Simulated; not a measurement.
# Sn₂TeO₃ and its competing phases

Method: DFT PBE, scalar-relativistic, plane waves, PAW. Settings: cutoff 420 eV, Γ-centred meshes spaced at most about 0.3 Å⁻¹, and about 0.25 Å⁻¹ or finer for metals (2π included), Gaussian smearing. No spin polarisation.

The zero of energy is the elements' standard structures at the same level (O₂ as a molecule); no fitted shifts are applied. The references include grey tin.

Temperature and zero-point effects are left out. Weakly bound directions are ill-defined at this level, which has no dispersion term (Sn2TeO3 P-4m2). Spin–orbit coupling, which can matter for Te, is left out. The reference form of Te is held partly by dispersion forces, which this level lacks.

The competitors are the elements and 13 reference phases of this chemical system (from databases or known types, among them Sn2O, Sn3O, Sn3O4, Sn3Te, SnO, SnO2, SnTe, SnTe3), relaxed at the same level; other known phases may be missing.

The candidate was reached from: Hf2GaSb3 type (P-4m2).

```xyz
6
Lattice="3.3713 0.0000 0.0000 0.0000 3.3713 0.0000 0.0000 0.0000 9.6314" Properties=species:S:1:pos:R:3 pbc="T T T"
Sn    1.6857    0.0000    6.2039
Sn    0.0000    1.6857    3.4275
Te    1.6857    1.6857    0.0000
O     1.6857    0.0000    4.0416
O     0.0000    1.6857    5.5898
O     0.0000    0.0000    0.0000
```

Task: Into what would it decompose?

Result: Its formation energy is -0.739 eV/atom. The lowest competing mixture at this composition is this:

```tsv
phase	space group	source	share of atoms	ΔE_f (eV/atom)
Te	-	element	0.0833	0.000
SnO2	P4_2/mnm (No. 136)	Materials Project	0.7500	-1.612
SnTe	Fm-3m (No. 225)	Materials Project	0.1667	-0.288
```

The mixture lies at -1.257 eV/atom, and the candidate lies 0.52 eV/atom above it. The candidate matches no cell in the subsets of the Crystallography Open Database and the Materials Project at hand. A phase this far over the hull is unlikely to be made.
